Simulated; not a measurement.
Input file for the program:

Input:
```yaml
crystal:
  lattice:
    - [3.9499440221, 0.0, 0.0]
    - [0.0, 3.9499440221, 0.0]
    - [0.0, 0.0, 4.1386420374]
  atoms:
    - { symbol: Ba, position: [0.5, 0.5, 0.5886332997] }
    - { symbol: Ti, position: [0.0, 0.0, 0.1071174032] }
    - { symbol: O, position: [0.0, 0.5, 0.0617552317] }
    - { symbol: O, position: [0.5, 0.0, 0.0617552317] }
    - { symbol: O, position: [0.0, 0.0, 0.5407288338] }
kpoints:
  mp_grid: { grid: [5, 5, 5] }
hamiltonian:
  xc: hse06
  pseudopotentials: { paw: { folder: ./paw }, kind: paw }
scf:
  occupations: { method: fixed }
checkpoint: { read: static.run }
output: { bader: true, populations: true }
```

Output (shortened):

```
WARN checkpoint.read: basis.xc_grid differs: saved 2, current 1 (points along each axis for each point of the dense box …
WARN checkpoint.read: where the exact-exchange loop starts from the saved orbitals it accepts no state on its first cycle, because this run solves another …
Pseudopotential: Ba, paw, valence charge 10
Pseudopotential: Ti, paw, valence charge 12
Pseudopotential: O, paw, valence charge 6
Functional definition: HSE06
davidson cushion auto → on  (no smearing: the cushion is to keep the highest requested band from converging to the state above it …
Crystal: 5 atoms, lattice volume = 64.571 Å³
Basis set: ecut = 420 eV, 1261 PW (Γ)
Bands: 25, of which v1, the nominal top of the filled ones, is band 20 counted from 1 (19 counted from 0)
Symmetry: 8 space group operations
Space group: P4mm (ITA 99), of the structure as read, at distance tolerance 4.0e-5 Å
k-points: 18 of 125 (time reversal used)
Exchange kernel: α = 0.2500, screened, ω = 0.2079 Å⁻¹, Wigner–Seitz truncation, v(0) = 1045.3491 eV·Å³, q-mesh 5×5×5, nearest image of the exchange supercell L …
Frozen-core exchange: fock
iter 1 solved again at ethr=7.25e-10 eV; its pass at ethr=1.00e-1 eV (dr2=2.90e-7 eV) is discarded
SCF iter   1: F=—  HF=-10163.663260 eV  |F-HF|=—  |Δ(HF+E_count)|=         —  Δρ=3.93e-5  dr2=7.67e-7  ethr=7.25e-10  ⟨swp⟩=4.8  Hψ=2321  notcnv=0
preconditioner: auto → none
SCF iter   2: F=—  HF=-10163.663260 eV  |F-HF|=—  |Δ(HF+E_count)|=   1.25e-7  Δρ=2.68e-5  dr2=4.24e-7  ethr=7.25e-10  ⟨swp⟩=4.0  Hψ=1391  notcnv=0
iter 3 solved again at ethr=5.16e-11 eV; its pass at ethr=7.25e-10 eV (dr2=2.06e-8 eV) is discarded
SCF iter   3: F=—  HF=-10163.663260 eV  |F-HF|=—  |Δ(HF+E_count)|=   8.29e-8  Δρ=9.32e-6  dr2=1.62e-6  ethr=5.16e-11  ⟨swp⟩=2.6  Hψ=2168  notcnv=0
SCF iter   4: F=—  HF=-10163.663290 eV  |F-HF|=—  |Δ(HF+E_count)|=   3.06e-5  Δρ=2.95e-5  dr2=5.24e-7  ethr=5.16e-11  ⟨swp⟩=5.0  Hψ=1925  notcnv=0
SCF iter   5: F=-10163.663290 eV  HF=-10163.663290 eV  |F-HF|=6.01e-8  |Δ(HF+E_count)|=   1.48e-7  Δρ=1.05e-5  dr2=7.02e-8  ethr=5.16e-11  ⟨swp⟩=5.0  Hψ=1660  notcnv=0
SCF 1 converged in 5 iterations: F = -10163.663290 eV  dr2 = 7.02e-8
hybrid outer 1: dexx = +4.299e-8 eV, tail = 1.96e-7 eV
Crystal: 5 atoms, lattice volume = 64.571 Å³
Exchange kernel: α = 0.2500, screened, ω = 0.2079 Å⁻¹, Wigner–Seitz truncation, v(0) = 1045.3491 eV·Å³, q-mesh 5×5×5, nearest image of the exchange supercell L …
Frozen-core exchange: fock
SCF iter   1: F=—  HF=-10163.663290 eV  |F-HF|=—  |Δ(HF+E_count)|=         —  Δρ=1.46e-5  dr2=1.23e-7  ethr=2.50e-9  ⟨swp⟩=2.0  Hψ=990  notcnv=0
preconditioner: auto → none
SCF iter   2: F=—  HF=-10163.663290 eV  |F-HF|=—  |Δ(HF+E_count)|=   7.31e-9  Δρ=1.28e-5  dr2=1.07e-7  ethr=2.98e-10  ⟨swp⟩=4.0  Hψ=1386  notcnv=0
iter 3 solved again at ethr=4.82e-12 eV; its pass at ethr=2.57e-10 eV (dr2=1.93e-9 eV) is discarded
SCF iter   3: F=-10163.663290 eV  HF=-10163.663290 eV  |F-HF|=7.68e-10  |Δ(HF+E_count)|=   2.30e-8  Δρ=3.15e-6  dr2=3.29e-9  ethr=4.82e-12  ⟨swp⟩=3.4  Hψ=2310  notcnv=0
SCF 2 converged in 3 iterations: F = -10163.663290 eV  dr2 = 3.29e-9
hybrid outer 2: dexx = +6.353e-9 eV, tail = 7.40e-9 eV, Δε = 2.46e-4 eV (about 5.98e-5 eV left of the loop's levels)
hybrid SCF converged: 2 outer / 8 inner (+0 warm-up), last move |dexx| = 6.35e-9 eV, tail = 7.40e-9 eV
Stability not checked (fock_operator)
Free energy (F): -10163.663290 eV
Frozen-core exchange: fock
Harris-Foulkes:  -10163.663290 eV  (|F-HF|=7.68e-10)
Internal energy: -10163.663290 eV  (E = F + TS)
E sigma→0 (E₀):  -10163.663290 eV
Fermi energy:    9.192796 eV
--- Per-component energies (eV) ---
  E_band       = -227.126093
  E_kinetic    = 950.634506
  E_local      = -2203.771908  (includes V_loc(G=0)·N_el)
  E_nonlocal   = 300.780920
  E_hartree    = 847.980744
  E_xc         = -427.807492
  E_vxc        = -441.761640  (∫ρ·V_xc dr)
  E_exx        = -117.174402  (= α·E_x^exact, valence–valence)
  E_paw        = -6714.720865  (= ΣΔE_a)
  E_vpaw       = -294.622729  (= ΣTr[D̂ρ^β])
  E_aug_tail   = 0.002192  (compensation charges beyond the density's cutoff)
  E_ewald      = -2799.186837
  E_core_change = -0.400148  (= ΣΔE_core)
  E_smearing   =  0.000000  (= −TS)
  E_closure    = 0.000000  (closes the sum)
  Σ components = -10163.663290   (vs F -10163.663290, Δ=0.00e0)
  [band-id]    e_kinetic+e_local+e_nonlocal+2·e_hartree+e_vxc+2·e_exx+e_vpaw+e_augmentation_tail = -227.125975   (vs E_band -227.126093, Δ=1.18e-4)
--- Band table (eV; the first three rows and the last of 18) ---
  k-point 0: bands = ["-51.3866", "-26.1230", "-25.9659", "-25.9659", "-16.9193", "-9.2862", "-8.6967", "-8.5251", "-1.1315", "-1.0450", "-1.0450", "6.5813", "6.7140", "6.7140", "7.5005", "7.5005", "7.9020", "8.4988", "8.8506", "8.8506", "12.7393", "13.3529"]
  k-point 1: bands = ["-51.3865", "-26.1350", "-25.9652", "-25.9652", "-16.8810", "-9.3165", "-8.6781", "-8.5166", "-0.9948", "-0.9948", "-0.9371", "5.9658", "6.5802", "6.5802", "7.2904", "7.2904", "7.6590", "7.9611", "8.7705", "8.7705", "12.7820", "13.7977"]
  k-point 2: bands = ["-51.3864", "-26.1543", "-25.9640", "-25.9640", "-16.8175", "-9.4542", "-8.5417", "-8.5027", "-0.9102", "-0.9102", "-0.6169", "5.0447", "6.3009", "6.3009", "7.0706", "7.0706", "7.2638", "7.3098", "8.6406", "8.6406", "12.8535", "14.5021"]
  k-point 17: bands = ["-51.3850", "-26.1459", "-26.0144", "-26.0142", "-16.6367", "-8.6911", "-8.3803", "-8.2916", "-1.7883", "-1.6943", "-1.4493", "4.5859", "5.2593", "5.3265", "6.2467", "6.5682", "6.6305", "8.6785", "8.7617", "9.1558", "15.0833", "15.0932"]…
  guard bands above this table: 3 of the run's 25 bands. The solve was not asked for them (output.publish_guard_bands: true or output.eigenvalues …
--- Löwdin populations: 5 sites ---
  site symbol       q [e]
     0     Ba      8.2087
     1     Ti     10.5939
     2      O      6.9691
     3      O      6.9691
     4      O      6.9193
  spilling = 0.008499 (of n_electrons = 40.000000)
--- Bader charges: 5 sites ---
  site symbol  charge [e]  shift [e]
     0     Ba      1.5936     0.0000
     1     Ti      2.3691     0.0061
     2      O     -1.3390     0.0015
     3      O     -1.3390     0.0015
     4      O     -1.2849     0.0031
  shift: an alarm, by how much a part of what the PAW files miss would move the charge. Where it is large, compare
  with a run on PAW files of another source; a small one proves nothing
  estimated error of the sums over rays = 4.6e-4 e
```

Cost: very roughly 60 core-seconds on shared cores.

The HSE06 relaxation kept the symmetry of its start. No spin polarisation was allowed. Spin–orbit coupling is left out wherever it is not named.

Potentials: the earlier of the program's two PAW sets. The files were generated under PBE; for other functionals the program regenerates the frozen cores, and for LDA and PBEsol the local potential too.

The program is a plane-wave DFT code.
